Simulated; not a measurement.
LaN (rock salt)

```xyz
2
Lattice="0.0000 2.6257 2.6257 2.6257 0.0000 2.6257 2.6257 2.6257 0.0000" Properties=species:S:1:pos:R:3 pbc="T T T"
La     2.6257     2.6257     2.6257
N      0.0000     0.0000     0.0000
```

All values below come from PBEsol (plane waves to 420 eV, PAW, scalar-relativistic). DFPT wavenumbers on a 16×16×16 k mesh, in cm⁻¹ and rounded to 5; i marks imaginary ones, q is in fractions of the reciprocal vectors of the cell shown, and the three acoustic modes at Γ are left out. The program warned that its band solver left a few bands short of their tolerance. At this level the bands of LaN touch or barely overlap. LaN is run without spin polarisation. LaN was relaxed with its symmetry unable to fall. The relaxation of LaN began in P3_121 and ended in this group.

**Question.** Does any mode at Γ, L = (0.5, 0.0, 0.0), X = (0.5, 0.5, 0.0) come out imaginary?

**Answer.** Unstable at this level: the lowest mode is 200i cm⁻¹ at Γ. LaN is measured in this form, so the imaginary mode is a miss of this level unless the crystal transforms on cooling or is held by pressure.

**Question.** Predict the phonon wavenumbers at Γ, L = (0.5, 0.0, 0.0), X = (0.5, 0.5, 0.0).

**Answer.** 
| q | wavenumbers (cm⁻¹) |
|---|---|
| Γ | 200i (×3) |
| L = (0.5, 0.0, 0.0) | 85 (×2), 210, 245 (×2), 465 |
| X = (0.5, 0.5, 0.0) | 120i, 75i (×2), 120 (×2), 205 |
